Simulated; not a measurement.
Given:

Pd:
```
CELL_PARAMETERS angstrom
      0.00000     2.84196     2.84196
      2.84196     0.00000     2.84196
      2.84196     2.84196     0.00000
ATOMIC_POSITIONS crystal
  Pd 0.00000 0.00000 0.00000
  Pd 0.25000 0.25000 0.25000
```

This is the PBEsol-relaxed structure.

Problem. All from PBEsol in a plane-wave PAW code, unless another level is named. Estimate the density of states at the Fermi level.

Solution. 4.3 states/eV per atom (mean over ±0.08 eV).

Problem. Give the gap with spin–orbit coupling.

Solution. none (metallic).

Space group Fd-3m (diamond). The start of the workflow was typed in or built on a structure type; neither database checked (COD, Materials Project) lists it. It is not the phase usual at ambient conditions (space group No. 225). Symmetry was held in the PBEsol relaxation. At this level the phase is mechanically unstable. The run is not spin-polarised. Scalar-relativistic: spin–orbit coupling is off unless named, which matters more the heavier the elements.

Potentials: the earlier of the program's two PAW sets. The files were generated under PBE; for other functionals the program regenerates the frozen cores, and for LDA and PBEsol the local potential too.
